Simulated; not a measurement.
## Zn₂GeN: competing structures

The calculation used an electronic-structure code, DFT PBE, scalar-relativistic, plane waves, PAW. Settings: cutoff 420 eV, Γ-centred meshes spaced at most about 0.3 Å⁻¹, and about 0.25 Å⁻¹ or finer for metals (2π included), Gaussian smearing. No spin polarisation.

The zero of energy is the elements' standard structures at the same level (N₂ as a molecule); no fitted shifts are applied.

Temperature and zero-point effects are left out. Only the structures computed here compete, so a lower one can exist. In R-3m at 14.0 Å³/atom, P-3m1, P4/mmm at 17.5 Å³/atom, P4/mmm at 13.5 Å³/atom, R-3m at 16.3 Å³/atom and others an odd number of electrons in the primitive cell allows no gap without spin; a larger cell or a magnetic state could open one.

Invented guesses were relaxed alike, and ends that match in structure were merged. ΔE counts from the first row. Coordination counts Ge or N atoms around Zn (for each partner element, those within 1.25 times its shortest distance or 1.15 times the sum of covalent radii, where it is the nearest in units of that sum or under 1.3; a plus sign parts groups by distance over the sum of covalent radii; the shortest distance is added where it exceeds 1.18 times the sum of covalent radii; a slash parts the counts of unlike sites). The ends were matched against large subsets of the Crystallography Open Database and the Materials Project, so a missing match doesn't prove that a structure is unreported.

```tsv
#	reached from	type and space group	atoms	Å³/atom	coordination	ΔE (meV/atom)	gap on mesh (eV)	in databases
1	LiCuO2 type (C2/m), changed on relaxing	R-3m (No. 166)	4	14.0	Zn 6	0	0.00	no match
2	MnCrSb2 type (P-3m1)	P-3m1 (No. 164)	4	14.3	Zn 6	32	0.00	no match
3	random cell	P4/mmm (No. 123)	4	17.5	Zn 1+4	268	0.00	no match
4	TiInPd2 type (P4/mmm)	P4/mmm (No. 123)	4	13.5	Zn 8 from 2.3 Å	337	0.00	no match
5	random cell	R-3m (No. 166)	4	16.3	Zn 2	523	0.00	no match
6	close-packed metal layers stacked AA	P-6m2 (No. 187)	4	16.9	Zn 1+3	569	0.00	no match
7	EuTe2Pb type (P4/mmm)	P4/mmm (No. 123)	4	14.7	Zn 2+4/4+2	579	0.00	no match
8	random cell	P-6m2 (No. 187)	4	17.8	Zn 3 from 2.3 Å/2+3	772	0.00	no match
```

The lowest: Space group R-3m (No. 166), trigonal, a = 3.155 Å, c = 19.463 Å. Zn has 3 N at 2.12 Å, 3 Zn at 2.82 Å and 3 Ge at 2.83 Å; Ge is surrounded by 6 Zn at 2.83 Å and 6 Ge at 3.15 Å; around N lie 6 Zn at 2.12 Å. Its energy over the elements is +0.30 eV/atom. It can't be a ground state, since the elements alone are lower. An observed structure of this formula, if there is one, may be missing.

```cif
data_structure
_symmetry_space_group_name_H-M 'R-3m:H'
_symmetry_Int_Tables_number 166
_cell_length_a 3.1547
_cell_length_b 3.1547
_cell_length_c 19.4628
_cell_angle_alpha 90.000
_cell_angle_beta 90.000
_cell_angle_gamma 120.000
_cell_volume 167.74
loop_
_atom_site_label
_atom_site_type_symbol
_atom_site_symmetry_multiplicity
_atom_site_Wyckoff_symbol
_atom_site_fract_x
_atom_site_fract_y
_atom_site_fract_z
_atom_site_occupancy
Zn1 Zn 6 c 0.33333 0.66667 0.88880 1
Ge1 Ge 3 a 0.00000 0.00000 0.00000 1
N1 N 3 b 0.66667 0.33333 0.83333 1
```

The second: Space group P-3m1 (No. 164), trigonal, a = 3.162 Å, c = 6.594 Å. Zn is surrounded by 3 N at 2.12 Å, 3 Zn at 2.83 Å and 3 Ge at 2.87 Å; around Ge lie 6 Zn at 2.87 Å, 6 Ge at 3.16 Å and 2 N at 3.30 Å; around N lie 6 Zn at 2.12 Å, 6 N at 3.16 Å and 2 Ge at 3.30 Å. Counting Ge or N atoms around Zn, the first and the second both have Zn 6. Cells relaxed within their symmetry can be saddle points. Some candidate types were left out of the draw beforehand, so a known form may be missing.
